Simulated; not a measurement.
Data:

AlN:
```xyz
4
Lattice="3.1051 0.0000 0.0000 -1.5526 2.6891 0.0000 0.0000 0.0000 4.9688" Properties=species:S:1:pos:R:3 pbc="T T T"
Al     1.5526     0.8964     0.0179
Al     0.0000     1.7928     2.5023
N      1.5526     0.8964     3.0886
N      0.0000     1.7928     0.6042
```

This is the HSE06-relaxed structure.

Task: All from DFT-HSE06 with PAW potentials, unless another level is named. Give the band gap.

Result: 5.62 eV (direct).

Task: And the valence-band maximum?

Result: at Γ.

Space group P6_3mc (wurtzite). The HSE06 relaxation kept the symmetry of its start. The hybrid was solved on a coarse mesh, the path and, where they were found, the r²SCAN edge points; its band edges are the extreme levels among these.

Potentials: the later of the program's two PAW sets.
